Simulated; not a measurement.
MnO2:
```
CELL_PARAMETERS angstrom
      3.09944    -3.09944     0.00000
      3.09944     3.09944     0.00000
      0.00000     0.00000     2.86105
ATOMIC_POSITIONS crystal
  Mn 0.00000 0.00000 0.00000
  Mn 0.50000 0.50000 0.50000
  O  0.69524 0.69524 0.00000
  O  0.80476 0.19524 0.50000
  O  0.30476 0.30476 0.00000
  O  0.19524 0.80476 0.50000
```
The run is spin-polarised.

Relaxed with r²SCAN. Signs of the starting moments, in the order of the atoms: + − 0 0 0 0.

Problem. Give charges and volumes of the independent atoms from Bader basins, r²SCAN (plane waves, PAW).

Solution. 

```json
[
 {"atom": "Mn1", "Bader charge (e)": "+2.04", "Bader volume (Å³)": "6.5"},
 {"atom": "Mn2", "Bader charge (e)": "+2.04", "Bader volume (Å³)": "6.5"},
 {"atom": "O3", "Bader charge (e)": "-1.02", "Bader volume (Å³)": "10.5"},
 {"atom": "O4", "Bader charge (e)": "-1.02", "Bader volume (Å³)": "10.5"}
]
```

Space group P4_2/mnm (rutile). Symmetry was held in the r²SCAN relaxation, as lowered by the spin order. Magnetic state: antiferromagnetic, chosen from 5 collinear starts compared on coarse meshes (ties went to the first, and starts can fall back to one state), not a proven ground state. Textbook magnetic order: helical. Other orbital occupations within this spin state were not tried. No Hubbard U is applied.

Potentials: the later of the program's two PAW sets.
